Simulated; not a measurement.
LaLuO3 (cubic perovskite, space group No. 221) under volume change, PBEsol (plane waves, PAW), scaled uniformly.

| V (Å³/atom) | E − E(relaxed) (meV/atom) | P (GPa) | gap on the k-mesh (eV) |
|---|---|---|---|
| 13.417 | 66.1 | 17.39 | 1.10 |
| 13.859 | 27.7 | 10.62 | 1.22 |
| 14.301 | 6.5 | 4.88 | 1.33 |
| 14.744 | 0.0 | -0.01 | 1.43 |
| 15.186 | (withheld) | (withheld) | (withheld) |
| 15.628 | 22.4 | -7.71 | 1.56 |
| 16.071 | (withheld) | (withheld) | (withheld) |

**Question.** Complete the blanks.

**Answer.** 
- 16.071, E − E(relaxed) (meV/atom): 47.9
- 16.071, P (GPa): -10.72
- 16.071, gap on the k-mesh (eV): 1.55
- 15.186, E − E(relaxed) (meV/atom): 5.9
- 15.186, P (GPa): -4.16
- 15.186, gap on the k-mesh (eV): 1.52

**Question.** What does a third-order Birch–Murnaghan fit give for V₀, B₀ and B′?

**Answer.** V₀ = 14.74 Å³/atom, B₀ = 150 GPa, B′ = 4.4.

Space group Pm-3m (cubic perovskite). The cell is a constructed one: a structure type filled with these elements; neither database checked (COD, Materials Project) lists it. Its standing as an ambient phase is unchecked. The PBEsol relaxation kept the symmetry of its start. At this level the phase is dynamically unstable (imaginary phonons). Scalar-relativistic: spin–orbit coupling is off unless named, which matters more the heavier the elements.

Potentials: the earlier of the program's two PAW sets. The files were generated under PBE; for other functionals the program regenerates the frozen cores, and for LDA and PBEsol the local potential too.
